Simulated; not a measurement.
The relaxed structure here is a generated cell of CoSi2: the first start was made by placing the elements on the sites of a structure type, and the end was not matched to a known phase here, so it may be hypothetical. Known forms of CoSi2 include space group No. 225.

A relaxed structure of CoSi2. Space group Pbcm (No. 57). Calculation: PBEsol (plane waves to 420 eV, PAW, scalar-relativistic).

```cif
data_Co4Si8
_chemical_formula_sum 'Si8 Co4'
_space_group_name_H-M_alt 'P 1'
_space_group_IT_number 1
_cell_length_a 6.00078
_cell_length_b 5.40424
_cell_length_c 4.50486
_cell_angle_alpha 90.000
_cell_angle_beta 90.000
_cell_angle_gamma 90.000
loop_
_space_group_symop_operation_xyz
  'x, y, z'
loop_
_atom_site_label
_atom_site_type_symbol
_atom_site_fract_x
_atom_site_fract_y
_atom_site_fract_z
_atom_site_occupancy
Si1 Si 0.07688 0.75000 0.00000 1
Si2 Si 0.92312 0.25000 0.50000 1
Si3 Si 0.07688 0.75000 0.50000 1
Si4 Si 0.92312 0.25000 0.00000 1
Si5 Si 0.60820 0.53338 0.25000 1
Si6 Si 0.60820 0.96662 0.75000 1
Si7 Si 0.39180 0.03338 0.25000 1
Si8 Si 0.39180 0.46662 0.75000 1
Co1 Co 0.24271 0.41478 0.25000 1
Co2 Co 0.24271 0.08522 0.75000 1
Co3 Co 0.75729 0.91478 0.25000 1
Co4 Co 0.75729 0.58522 0.75000 1
```

```json
{
 "volume_per_atom": "12.17 Å³",
 "band_gap": "zero (metallic)",
 "Density of states at the Fermi level": "about 0.47 states/eV/atom (0.05 eV Fermi–Dirac broadening, 8×9×10 k-mesh)",
 "shortest_distances": "Co–Si 2.25 Å; Si–Si 2.25 Å; Co–Co 2.87 Å",
 "k-mesh": "8×9×10"
}
```

Band energies at high-symmetry points (eV from the Fermi level; labels of this space group; no spin-orbit coupling), from −5 eV up to 2.8 eV:

```json
[
 {"point": "Γ", "energies": "-4.77 -4.65 -4.46 -4.31 -3.76 -3.61 -3.54 -3.22 -3.18 -3.04 -2.85 -2.75 -2.68 -2.44 -2.26 -2.20 -1.84 -1.72 -1.66 -1.59 -1.56 -1.36 -0.56 -0.42 0.11 0.97 1.69 1.70 1.72 2.65 2.68"},
 {"point": "X", "energies": "-4.60 -3.92 -3.65 -3.45 -3.43 -3.11 -2.98 -2.93 -2.55 -2.50 -2.33 -2.17 -2.00 -1.97 -1.92 -1.91 -1.74 -1.69 -1.47 -1.18 -0.17 0.74 0.75 1.06 1.10 1.20 1.26 1.35 1.69 2.26 2.28"},
 {"point": "S", "energies": "-4.76 -4.76 -4.71 -4.71 -3.92 -3.92 -3.12 -3.12 -2.94 -2.94 -2.76 -2.76 -2.49 -2.49 -2.09 -2.09 -1.87 -1.87 -1.47 -1.47 -1.38 -1.38 0.02 0.02 0.22 0.22 0.22 0.22 2.32 2.32"},
 {"point": "Y", "energies": "-4.83 -4.83 -4.57 -4.57 -3.79 -3.79 -3.09 -3.09 -3.06 -3.06 -2.22 -2.22 -2.17 -2.17 -2.07 -2.07 -1.98 -1.98 -1.36 -1.36 -1.24 -1.24 -0.56 -0.56 0.70 0.70 1.47 1.47 1.92 1.92 2.28 2.28"},
 {"point": "Z", "energies": "-4.11 -4.11 -3.68 -3.68 -3.19 -3.19 -3.05 -3.05 -2.61 -2.61 -2.43 -2.43 -2.03 -2.03 -1.84 -1.84 -1.64 -1.64 -1.63 -1.63 -0.70 -0.70 -0.01 -0.01 1.41 1.41"},
 {"point": "U", "energies": "-3.86 -3.86 -3.66 -3.66 -2.89 -2.89 -2.81 -2.81 -2.56 -2.56 -2.42 -2.42 -2.14 -2.14 -1.84 -1.84 -1.71 -1.71 -1.43 -1.43 -0.36 -0.36 -0.22 -0.22 2.37 2.37"},
 {"point": "R", "energies": "-4.37 -4.37 -4.37 -4.37 -3.67 -3.67 -3.67 -3.67 -2.84 -2.84 -2.84 -2.84 -2.29 -2.29 -2.29 -2.29 -2.11 -2.11 -2.11 -2.11 -1.40 -1.40 -1.40 -1.40 0.49 0.49 0.49 0.49 1.65 1.65 1.65 1.65"},
 {"point": "T", "energies": "-3.43 -3.43 -3.43 -3.43 -2.78 -2.78 -2.78 -2.78 -2.45 -2.45 -2.45 -2.45 -1.96 -1.96 -1.96 -1.96 -1.74 -1.74 -1.74 -1.74 0.69 0.69 0.69 0.69"}
]
```

No spin polarisation in the result. A magnetic state may lie lower.

The run could not lose the symmetry of its start, so the end can be a saddle point.

It was reached from a disturbed copy of a P4/nmm (No. 129) cell, against which it lies -0.08 eV/atom.
